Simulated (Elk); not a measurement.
The cell is the one relaxed in the Materials Project (mp-11257), not relaxed further here; entries there can be hypothetical. The listed cell was then made from it by scaling, straining or moving an atom.

A run on SmAu: DFT, PBE, all-electron APW+lo, Dirac cores, scalar-relativistic bands (Elk 11.2.3 with local patches). The input:

```
tasks
  0
  110
  115
  15

xctype
  20

rgkmax
  8.0

gmaxvr
  16.0

lmaxapw
  10

lmaxo
  7

lmaxi
  3

nrmtscf
  2.0

nempty
  8

epspot
  1e-06

epsengy
  1e-05

maxscl
  120

hmaxvr
  6.0

lradstp
  4

swidth
  0.001

reducebf
  0.5

spinpol
  .true.

tforce
  .true.

sppath
  './'

avec
  6.89630521649 -0.06896305216 0.00000000000
  -0.06896305216 6.89630521649 0.00000000000
  0.00000000000 0.00000000000 6.89630521649

atoms
  2
  'Sm.in'
  1
  0.500000000000 0.500000000000 0.500000000000   0.000 0.000 -0.500
  'Au.in'
  1
  0.000000000000 0.000000000000 0.000000000000   0.000 0.000 0.000

ngridk
  8 8 8
```

Sphere radii set in the species files: Sm 2.76, Au 2.76 bohr.

Total energy and RMS change of the potential by loop (first and last loops):

```csv
loop,E (Ha),RMS ΔV (Ha)
1,-29481.556327,–
2,-29483.649629,2.37e+00
3,-29482.291262,2.46e+00
4,-29482.431429,2.38e+00
5,-29486.834183,2.04e+00
113,-29482.737085,9.99e-05
114,-29482.738369,9.07e-05
115,-29482.737711,2.71e-05
116,-29482.738578,6.94e-05
117,-29482.738194,2.80e-05
118,-29482.738163,5.80e-05
119,-29482.739101,6.22e-05
120,-29482.739096,–
```

**Question.** Is the run sound, and if not, why?

**Answer.** No. The loop stopped after 120 iterations without meeting its targets.

Time and hardware: the Elk run behind this (2 atoms in its input) lasted 44 min of wall time on one thread of Arm Neoverse N1. Launch command: `OMP_NUM_THREADS=1 elk`. The host was shared with other jobs.
